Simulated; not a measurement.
# BaPtSb-type PaPtSi

Computed with an electronic-structure code (plane waves, PAW, 420 eV cutoff): PBEsol, scalar-relativistic, collinear spin, 8×8×8 k-mesh, Gaussian smearing of 0.05 eV. The datasets are the program's generated set soft_2.

```yaml
crystal:
  lattice:
    - [4.20180, 0.00000, 0.00000]
    - [-2.10090, 3.63886, 0.00000]
    - [0.00000, 0.00000, 3.71938]
  atoms:
    - { symbol: Pa, position: [0.00000, 0.00000, 0.00000] }
    - { symbol: Pt, position: [0.66667, 0.33333, 0.50000] }
    - { symbol: Si, position: [0.33333, 0.66667, 0.50000] }
```

The structure was built from a prototype; whether the compound forms in it isn't claimed.

Magnetic state: non-magnetic, site spin moments none.

The run above is the reference. The same cell was run again with other input settings; several of them aren't fit for production, so the rows show the settings' effect and aren't properties of the material.

| keys changed | outcome | ΔE (meV/atom) | P (GPa) | gap on the mesh (eV) | cell moment (μB) | largest force component (eV/Å) | SCF iterations | rough core-seconds | new warnings |
| --- | --- | --- | --- | --- | --- | --- | --- | --- | --- |
| none (reference) | converged | 0.0 | 0.0 | metal | 0.00 | 0.000 | – | – | – |
| scf.algorithm: "direct_min"; scf.occupations.width: 0.05 → 0.001 | converged | 0.3 | 0.0 | metal | 0.18 | 0.000 | 11 | 70 | stability check not made |
| accuracy: "medium"; scf.convergence.dr2_threshold: 1e-08; scf.occupations.width: 0.05 → 0.025 | converged | 0.2 | 0.0 | metal | 0.04 | 0.000 | 15 | 17 | stress scf threshold loose |
| scf.mixing.algorithm: "anderson"; scf.mixing.beta: 0.3; scf.mixing.ndim: 8; hamiltonian.hubbard: {"sites": [{"species": "Pt", "l": "d", "u_eff": 3.0}], "double_counting": "amf"}; basis.ecutwfc: 420 → "400 eV" | converged | – | 0.0 | metal | 0.00 | 0.000 | 24 | 40 | cutoff below recommended; filled band counts differ across k points; stability check not made |

ΔE is the energy with the smearing extrapolated to zero. It is left out where the change alters the Hamiltonian or the spin treatment. The varied runs start from atomic densities (corrected by the program's trained start where that serves), with the default search for lower states unless a row changes it.

Problem. What happens with these changes: basis.xc_grid: 4; hamiltonian.xc: "pbesol" → "lda"?

Solution. outcome converged, P (GPa) -2.9, gap on the mesh (eV) metal, cell moment (μB) 0.00, largest force component (eV/Å) 0.000, SCF iterations 13, rough core-seconds 14.

Problem. What happens with these changes: hamiltonian.dispersion: "d4"?

Solution. outcome converged, P (GPa) -2.8, gap on the mesh (eV) metal, cell moment (μB) 0.00, largest force component (eV/Å) 0.000, SCF iterations 13, rough core-seconds 18.

The pair part of a dispersion correction pulls inward (a three-body part mostly pushes out), and in metals and ionic crystals with large ions it often overbinds.

Of the reference: For elements this heavy, spin–orbit coupling would shift levels and gaps; it isn't included here. The starting moments died out; a magnetic state reached from other starts isn't excluded.
